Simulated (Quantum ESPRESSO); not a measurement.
**Quadrupole interaction in Cs(BH)3**

```yaml
crystal:
  lattice:
    - [0.00000, 4.86478, 4.86478]
    - [4.86478, 0.00000, 4.86478]
    - [4.86478, 4.86478, 0.00000]
  atoms:
    - { symbol: Cs, position: [0.25000, 0.25000, 0.25000] }
    - { symbol: Cs, position: [0.75000, 0.75000, 0.75000] }
    - { symbol: B, position: [0.87426, 0.12574, 0.87426] }
    - { symbol: B, position: [0.12574, 0.87426, 0.12574] }
    - { symbol: B, position: [0.87426, 0.12574, 0.12574] }
    - { symbol: B, position: [0.12574, 0.87426, 0.87426] }
    - { symbol: B, position: [0.87426, 0.87426, 0.12574] }
    - { symbol: B, position: [0.12574, 0.12574, 0.87426] }
    - { symbol: H, position: [0.74992, 0.74992, 0.25008] }
    - { symbol: H, position: [0.25008, 0.25008, 0.74992] }
    - { symbol: H, position: [0.25008, 0.74992, 0.74992] }
    - { symbol: H, position: [0.74992, 0.25008, 0.25008] }
    - { symbol: H, position: [0.74992, 0.25008, 0.74992] }
    - { symbol: H, position: [0.25008, 0.74992, 0.25008] }
```
The geometry is a computed Materials Project entry, not a measured one. It is Cs(BH)3 in Fm-3m; whether this form has been observed was not checked. Stability against distortions was not tested.

Computed: field gradients by the PAW reconstruction of the field gradient on a scalar-relativistic PBE ground state (a modified build of Quantum ESPRESSO, JTH datasets), 30 Ha, k-mesh 4×4×4 through Γ.

```csv
site,site symmetry,Vzz (a.u.),η_Q,∣C_Q∣ (MHz)
"Cs (atoms 1, 2)",-43m,0,–,0 (¹³³Cs)
"B (atoms 3, 4, 5, 6, 7, 8)",4mm,-0.077,0.00,0.73 (¹¹B)
"H (atoms 9, 10, 11, 12, 13, 14)",4mm,0.193,0.00,0.13 (²H)
```

Quadrupole moments taken as inputs (sizes, barn, from the tables of PySCF and pymatgen): ¹³³Cs 0.00343, ¹¹B 0.0406, ²H 0.00286.

Convention: |Vzz| is the largest principal value, η_Q = (Vxx − Vyy)/Vzz, |C_Q| = |eQVzz/h|. Cores are frozen. Against all-electron runs on small test molecules, this scheme's |Vzz| missed by +19 % on B, −3 to +1 % on H.
